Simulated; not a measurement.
Input:

Input:
```yaml
crystal:
  lattice:
    - [-2.1693604776, 2.1693604776, 7.3253261407]
    - [2.1693604776, -2.1693604776, 7.3253261407]
    - [2.1693604776, 2.1693604776, -7.3253261407]
  atoms:
    - { symbol: La, position: [0.8751799196, 0.3751799196, 0.5] }
    - { symbol: La, position: [0.1251799196, 0.1251799196, 0.0] }
    - { symbol: Al, position: [0.7082886577, 0.7082886577, 0.0] }
    - { symbol: Al, position: [0.4582886577, 0.9582886577, 0.5] }
    - { symbol: Si, position: [0.2915314228, 0.7915314228, 0.5] }
    - { symbol: Si, position: [0.5415314228, 0.5415314228, 0.0] }
kpoints:
  mp_grid: { grid: [13, 13, 13] }
hamiltonian:
  xc: r2scan
  pseudopotentials: { paw: { folder: ./paw }, kind: paw }
scf:
  occupations: { method: gaussian, width: 0.05 }
relax:
  f_tol: 0.01
  max_steps: 60
  cell: { stress_tol: 0.008 }
output: { eigenvalues: true }
```

Output (shortened):

```
basis.fft_grid_basis auto: the FFT boxes are laid along the combinations [[1, 0, 1], [0, 1, 1], [0, 0, 1]] of the cell's own vectors, 4.339, 4.339 and 7.942 Å …
Pseudopotential: La, paw, valence charge 11
Pseudopotential: Al, paw, valence charge 3
Pseudopotential: Si, paw, valence charge 4
Functional definition: r2SCAN
Crystal: 6 atoms, lattice volume = 137.896 Å³
Basis set: ecut = 500 eV, 3499 PW (Γ), FFT grids on a1+a3, a2+a3, a3, exchange–correlation on 128×128×240 points (64 copies of the dense FFT grid, shifted against one another)
Bands: 24, of which v1, the nominal top of the filled ones, is band 18 counted from 1 (17 counted from 0)
Symmetry: 8 space group operations
Space group: I41md (ITA 109), of the structure as read, at distance tolerance 5.2e-5 Å
k-points: 196 of 2197 (time reversal used)
iter 1 solved again at ethr=1.94e-3 eV; its pass at ethr=3.10e-3 eV (dr2=7.00e-1 eV) is discarded
SCF iter   1: F=—  HF=-14892.920152 eV  |F-HF|=—  |Δ(HF+E_count)|=         —  Δρ=2.50e-2  dr2=6.98e-1  dr2_τ=2.37e-2  ethr=1.94e-3  ⟨swp⟩=1.0  Hψ=35322  notcnv=0
preconditioner: auto → Kerker (q_TF=auto, 2.181 Å⁻¹)
SCF iter   2: F=—  HF=-14893.151911 eV  |F-HF|=—  |Δ(HF+E_count)|=   2.32e-1  Δρ=1.60e-2  dr2=2.97e-1  dr2_τ=4.00e-3  ethr=1.94e-3  ⟨swp⟩=4.5  Hψ=10200  notcnv=0
SCF iter   3: F=—  HF=-14893.168546 eV  |F-HF|=—  |Δ(HF+E_count)|=   1.66e-2  Δρ=2.21e-3  dr2=7.54e-3  dr2_τ=2.31e-4  ethr=8.24e-4  ⟨swp⟩=5.8  Hψ=11441  notcnv=0  defer=14
SCF iter   4: F=—  HF=-14893.170645 eV  |F-HF|=—  |Δ(HF+E_count)|=   2.10e-3  Δρ=6.26e-4  dr2=7.96e-4  dr2_τ=4.05e-5  ethr=2.09e-5  ⟨swp⟩=3.4  Hψ=9099  notcnv=0  defer=106
SCF iter   5: F=—  HF=-14893.170974 eV  |F-HF|=—  |Δ(HF+E_count)|=   3.30e-4  Δρ=2.07e-4  dr2=1.18e-4  dr2_τ=4.57e-7  ethr=2.21e-6  ⟨swp⟩=2.0  Hψ=6868  notcnv=0  defer=111
SCF iter   6: F=—  HF=-14893.171038 eV  |F-HF|=—  |Δ(HF+E_count)|=   6.38e-5  Δρ=5.59e-5  dr2=7.64e-6  dr2_τ=7.66e-8  ethr=3.28e-7  ⟨swp⟩=2.0  Hψ=6585  notcnv=0  defer=111
SCF iter   7: F=—  HF=-14893.171045 eV  |F-HF|=—  |Δ(HF+E_count)|=   6.97e-6  Δρ=1.04e-5  dr2=2.10e-7  dr2_τ=3.51e-9  ethr=2.12e-8  ⟨swp⟩=2.4  Hψ=8085  notcnv=0  defer=111
SCF iter   8: F=-14893.171045 eV  HF=-14893.171045 eV  |F-HF|=1.48e-8  |Δ(HF+E_count)|=   1.91e-7  Δρ=3.20e-6  dr2=1.92e-8  dr2_τ=4.03e-10  ethr=2.78e-10  ⟨swp⟩=11.3  Hψ=28375  notcnv=0
SCF 1 converged in 8 iterations: F = -14893.171045 eV  dr2 = 1.92e-8
relax step   1: F+E_penalty+E_count = -14893.17104505 eV  Δ(F+E_penalty+E_count) = +0.000e0 eV  max|allowed force component| = 1.168e-3 eV/Å  Δτ_max = 0.0000 Å  P = -0.004 GPa  Ω = 137.896 Å³  (8 SCF iters, dr2 threshold 1.00e-7 eV, accepted)
Crystal: 6 atoms, lattice volume = 137.869 Å³
iter 1 solved again at ethr=1.38e-8 eV; its pass at ethr=3.10e-3 eV (dr2=4.96e-6 eV) is discarded
SCF iter   1: F=—  HF=-14893.171050 eV  |F-HF|=—  |Δ(HF+E_count)|=         —  Δρ=4.65e-5  dr2=4.94e-6  dr2_τ=1.62e-6  ethr=1.38e-8  ⟨swp⟩=3.1  Hψ=38879  notcnv=0
preconditioner: auto → Kerker (q_TF=auto, 2.181 Å⁻¹)
SCF iter   2: F=—  HF=-14893.171057 eV  |F-HF|=—  |Δ(HF+E_count)|=   7.28e-6  Δρ=2.53e-5  dr2=1.48e-6  dr2_τ=1.38e-8  ethr=1.37e-8  ⟨swp⟩=2.0  Hψ=8138  notcnv=0
SCF iter   3: F=—  HF=-14893.171056 eV  |F-HF|=—  |Δ(HF+E_count)|=   1.46e-6  Δρ=7.19e-6  dr2=1.26e-7  dr2_τ=1.60e-9  ethr=4.11e-9  ⟨swp⟩=2.3  Hψ=6349  notcnv=0
SCF iter   4: F=—  HF=-14893.171056 eV  |F-HF|=—  |Δ(HF+E_count)|=   2.81e-8  Δρ=2.82e-6  dr2=1.28e-8  dr2_τ=2.26e-10  ethr=3.50e-10  ⟨swp⟩=2.2  Hψ=6848  notcnv=0
SCF iter   5: F=-14893.171056 eV  HF=-14893.171056 eV  |F-HF|=2.86e-10  |Δ(HF+E_count)|=   8.99e-9  Δρ=6.66e-7  dr2=1.15e-9  dr2_τ=1.24e-11  ethr=8.67e-12  ⟨swp⟩=5.8  Hψ=19348  notcnv=0
SCF 2 converged in 5 iterations: F = -14893.171056 eV  dr2 = 1.15e-9
relax step   2: F+E_penalty+E_count = -14893.17105575 eV  Δ(F+E_penalty+E_count) = -1.070e-5 eV  max|allowed force component| = 2.159e-3 eV/Å  Δτ_max = 0.0004 Å  P = +0.003 GPa  Ω = 137.869 Å³  energy of the carried Pulay correction = +2.694e-6 eV  (5 SCF …
Crystal: 6 atoms, lattice volume = 137.878 Å³
iter 1 solved again at ethr=7.92e-10 eV; its pass at ethr=3.10e-3 eV (dr2=2.85e-7 eV) is discarded
SCF iter   1: F=—  HF=-14893.171056 eV  |F-HF|=—  |Δ(HF+E_count)|=         —  Δρ=1.16e-5  dr2=2.73e-7  dr2_τ=1.48e-7  ethr=7.92e-10  ⟨swp⟩=3.1  Hψ=38931  notcnv=0
preconditioner: auto → Kerker (q_TF=auto, 2.181 Å⁻¹)
SCF iter   2: F=—  HF=-14893.171056 eV  |F-HF|=—  |Δ(HF+E_count)|=   7.31e-7  Δρ=5.98e-6  dr2=7.23e-8  dr2_τ=9.47e-10  ethr=7.58e-10  ⟨swp⟩=2.0  Hψ=8236  notcnv=0
SCF iter   3: F=—  HF=-14893.171056 eV  |F-HF|=—  |Δ(HF+E_count)|=   2.90e-9  Δρ=1.86e-6  dr2=8.31e-9  dr2_τ=9.09e-11  ethr=2.01e-10  ⟨swp⟩=2.3  Hψ=6515  notcnv=0
SCF iter   4: F=—  HF=-14893.171056 eV  |F-HF|=—  |Δ(HF+E_count)|=   2.01e-9  Δρ=6.41e-7  dr2=6.89e-10  dr2_τ=1.28e-11  ethr=2.31e-11  ⟨swp⟩=2.0  Hψ=6687  notcnv=0
SCF iter   5: F=-14893.171056 eV  HF=-14893.171056 eV  |F-HF|=3.64e-11  |Δ(HF+E_count)|=  4.89e-10  Δρ=1.76e-7  dr2=6.34e-11  dr2_τ=8.37e-13  ethr=1.00e-12  ⟨swp⟩=5.0  Hψ=17279  notcnv=0
SCF 3 converged in 5 iterations: F = -14893.171056 eV  dr2 = 6.34e-11
relax step   3: F+E_penalty+E_count = -14893.17105629 eV  Δ(F+E_penalty+E_count) = -5.364e-7 eV  max|allowed force component| = 7.427e-4 eV/Å  Δτ_max = 0.0002 Å  P = +0.000 GPa  Ω = 137.878 Å³  energy of the carried Pulay correction = +1.816e-6 eV  (5 SCF …
Crystal: 6 atoms, lattice volume = 137.878 Å³
iter 1 solved again at ethr=3.67e-7 eV; its pass at ethr=3.10e-3 eV (dr2=1.32e-4 eV) is discarded
SCF iter   1: F=—  HF=-14893.171055 eV  |F-HF|=—  |Δ(HF+E_count)|=         —  Δρ=7.02e-7  dr2=6.92e-10  dr2_τ=8.94e-11  ethr=3.67e-7  ⟨swp⟩=3.2  Hψ=43048  notcnv=0
preconditioner: auto → Kerker (q_TF=auto, 2.181 Å⁻¹)
SCF iter   2: F=—  HF=-14893.171054 eV  |F-HF|=—  |Δ(HF+E_count)|=   6.97e-7  Δρ=3.28e-7  dr2=1.12e-10  dr2_τ=2.40e-11  ethr=1.92e-12  ⟨swp⟩=4.1  Hψ=12970  notcnv=0
SCF iter   3: F=—  HF=-14893.171054 eV  |F-HF|=—  |Δ(HF+E_count)|=  3.27e-11  Δρ=2.20e-7  dr2=5.29e-11  dr2_τ=3.77e-12  ethr=1.00e-12  ⟨swp⟩=1.0  Hψ=4704  notcnv=0
SCF iter   4: F=—  HF=-14893.171054 eV  |F-HF|=—  |Δ(HF+E_count)|=  4.00e-11  Δρ=3.62e-8  dr2=3.00e-12  dr2_τ=5.17e-14  ethr=1.00e-12  ⟨swp⟩=1.0  Hψ=4707  notcnv=0
SCF iter   5: F=-14893.171054 eV  HF=-14893.171054 eV  |F-HF|=7.28e-12  |Δ(HF+E_count)|=  1.46e-11  Δρ=2.47e-8  dr2=8.01e-13  dr2_τ=3.92e-14  ethr=1.00e-12  ⟨swp⟩=9.0  Hψ=22242  notcnv=0
SCF 4 converged in 5 iterations: F = -14893.171054 eV  dr2 = 8.01e-13
relax step   4: F+E_penalty+E_count = -14893.17105408 eV  Δ(F+E_penalty+E_count) = +2.213e-6 eV  max|allowed force component| = 7.436e-4 eV/Å  Δτ_max = 0.0000 Å  P = +0.000 GPa  Ω = 137.878 Å³  stress off target by 1.66e-3 GPa  SCF on the basis re-selected at …
basis re-selected at this cell: Δ(F+E_penalty+E_count) = +2.213e-6 eV, ΔP = +0.000 GPa vs the last step
the relaxation is at rest under the 8 symmetry operations that the run kept from its start: a minimum is not shown …
SCF converged after 5 iterations
Stability not checked: this state was not tested for a lower state beside it, because too few of the mixer's solves of this state at the end of the SCF gave a …
Free energy (F): -14893.171054 eV
Harris-Foulkes:  -14893.171054 eV  (|F-HF|=7.28e-12)
Internal energy: -14893.169925 eV  (E = F + TS)
E sigma→0 (E₀):  -14893.170490 eV
Entropy (-TS):   -0.001129 eV (-0.188 meV/atom)
Fermi energy:    9.791745 eV
--- Per-component energies (eV) ---
  E_band       = -68.001524
  E_kinetic    = 497.757869
  E_local      = -683.912137  (includes V_loc(G=0)·N_el)
  E_nonlocal   = 233.958740
  E_hartree    = 247.614840
  E_xc         = -445.633472
  E_vxc        = -478.580767  (∫ρ·V_xc dr)
  E_paw        = -12862.990150  (= ΣΔE_a)
  E_vpaw       = -154.196944  (= ΣTr[D̂ρ^β])
  E_aug_tail   = 0.000028  (compensation charges beyond the density's cutoff)
  E_vtau       = 21.741996  (kinetic-family band-sum trace: ∫τ·v_τ [+ j·A + Jᵃ·Aᵃ] dr)
  E_ewald      = -1879.829007
  E_core_change = -0.136636  (= ΣΔE_core)
  E_smearing   = -0.001129  (= −TS)
  E_closure    = 0.000000  (closes the sum)
  Σ components = -14893.171054   (vs F -14893.171054, Δ=0.00e0)
  [band-id]    e_kinetic+e_local+e_nonlocal+2·e_hartree+e_vxc+e_vpaw+e_augmentation_tail+e_vtau = -68.001535   (vs E_band -68.001524, Δ=-1.17e-5)
--- Forces (eV/Å), atoms counted from 1 ---
  atom   1  La     0.00000000     0.00000000     0.00029362
  atom   2  La     0.00000000     0.00000000     0.00029362
  atom   3  Al     0.00000000     0.00000000     0.00045309
  atom   4  Al     0.00000000     0.00000000     0.00045309
  atom   5  Si     0.00000000     0.00000000    -0.00074204
  atom   6  Si     0.00000000     0.00000000    -0.00074204
  max |Σ_I F_I| component: 9.35e-6 eV/Å
--- Stress (GPa, compression-positive) ---
       -0.000736       0.000000       0.000000
        0.000000      -0.000736       0.000000
        0.000000       0.000000       0.001658
  P = ⅓ Tr σ = 0.0001 GPa (0.001 kbar)
--- Band table (eV; the first three rows and the last of 196) ---
  k-point 0: bands = ["-23.9369", "-23.9029", "-7.5374", "-7.1907", "-7.1907", "-7.1699", "-7.1699", "-7.0587", "-0.5195", "1.5016", "3.3070", "7.3262", "7.3262", "7.6659", "8.1841", "8.2295", "8.2295", "9.3273", "10.1115", "10.5874", "11.0721", "11.5207", "11.5207", "11.5776"]
  k-point 1: bands = ["-23.9347", "-23.9018", "-7.5236", "-7.2117", "-7.2063", "-7.1935", "-7.1845", "-7.0563", "-0.4044", "1.5174", "3.3760", "6.9202", "6.9276", "7.6826", "7.9688", "8.2526", "8.6999", "9.4366", "10.3183", "10.5271", "10.8773", "11.1129", "11.5778", "11.5980"]
  k-point 2: bands = ["-23.9287", "-23.8989", "-7.4860", "-7.2698", "-7.2472", "-7.2472", "-7.2227", "-7.0550", "-0.0974", "1.5481", "3.5327", "6.2492", "6.3924", "7.2305", "7.8472", "8.2758", "9.5192", "9.5740", "10.0588", "10.2635", "10.5074", "11.1945", "11.5490", "11.8281"]
  k-point 195: bands = ["-23.9193", "-23.9189", "-7.3225", "-7.3073", "-7.2345", "-7.2255", "-7.1466", "-7.1301", "0.2797", "0.2931", "5.2311", "5.3306", "7.0681", "7.3354", "7.9661", "8.1513", "8.3800", "8.8061", "10.6805", "10.6923", "11.3747", "11.4580", "11.9022", "11.9908"]
--- Relaxed structure (3 steps of the walk, 3 accepted, 1 SCFs on fresh bases) ---
  F+E_penalty+E_count = -14893.17105408 eV   max|allowed force component| = 7.436e-4 eV/Å   (the final SCF, on the basis selected at the relaxed cell)
  cell:  # Å, volume = 137.8775 Å³
    - [-2.1688877253482524, 2.1688877253482524, 7.327558582540388]
    - [2.1688877253482524, -2.1688877253482524, 7.327558582540388]
    - [2.1688877253482524, 2.1688877253482524, -7.327558582540388]
  atoms:
    - { symbol: La, position: [0.875152651771131, 0.3751526517711311, 0.49999999999999994] }
    - { symbol: La, position: [0.12515265177113102, 0.12515265177113102, 0.0] }
    - { symbol: Al, position: [0.7082896682518441, 0.7082896682518441, 0.0] }
    - { symbol: Al, position: [0.45828966825184414, 0.9582896682518441, 0.5] }
    - { symbol: Si, position: [0.2915576800770247, 0.7915576800770248, 0.5] }
    - { symbol: Si, position: [0.5415576800770245, 0.5415576800770245, 0.0] }
```

Cost: around 14 core-minutes (rough) on shared cores.

Space group I4_1md. The workflow started from a Materials Project entry (that database holds measured and hypothetical structures alike); the Crystallography Open Database copy checked does not list it. With Al and Si taken as one species the cell has the higher symmetry I4_1/amd, so it may be an ordered model of a mixed-site phase. Whether it is the stable phase at ambient conditions was not checked. The r²SCAN relaxation kept the symmetry of its start; whether a distortion lowers the energy is not shown. Spin–orbit coupling is left out wherever it is not named.

Potentials: the earlier of the program's two PAW sets. The files were generated under PBE; for other functionals the program regenerates the frozen cores, and for LDA and PBEsol the local potential too.

The program is a plane-wave DFT code.
